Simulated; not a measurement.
**Notes on Ta3Sn**

```
CELL_PARAMETERS angstrom
5.28730 0.00000 0.00000
0.00000 5.28730 0.00000
0.00000 0.00000 5.28730
ATOMIC_POSITIONS crystal
Sn 0.00000 0.00000 0.00000
Sn 0.50000 0.50000 0.50000
Ta 0.25000 0.00000 0.50000
Ta 0.50000 0.75000 0.00000
Ta 0.75000 0.00000 0.50000
Ta 0.50000 0.25000 0.00000
Ta 0.00000 0.50000 0.75000
Ta 0.00000 0.50000 0.25000
```

Method: r2SCAN, no spin polarisation; PAW, plane waves to 500 eV, 7×7×7 Γ-centred mesh, fermi-dirac occupations (width 0.0234 eV), atoms fixed.

(1) Describe some of the short contacts.

(2) How is the charge shared?

(3) What happens at the Fermi level?

(4) Is it stable against the elements?

Origin: a database entry at a rescaled volume. Caveats: many states at the Fermi level without spin polarisation, so a magnetic state may lie lower.

Answers

(1) Ta–Ta at 2.64 Å: least valence density 0.47 e/Å³ and ELF 0.39 there. Sn–Ta at 2.96 Å: least valence density 0.24 e/Å³ and ELF 0.23 there. Both are smooth PAW fields, read partly inside the augmentation spheres.

(2) Bader charges in e: Ta +0.30, Sn -0.89. In the mean Ta gives up most and Sn takes most.

(3) It is a metal, with about 9 states/eV a cell as the mean within 0.25 eV of the Fermi level, mostly Ta d (86 %).

(4) -0.08 eV an atom against the elements' usual phases (free molecules for gases, crystals otherwise, with no correction for O₂ or N₂), so it is bound against them; other compounds may still compete. Relaxing would lower it.

Run time: the run behind this (8 atoms in its input) needed 2.2 min (wall time) on one thread (processor not recorded). The program was a development build.
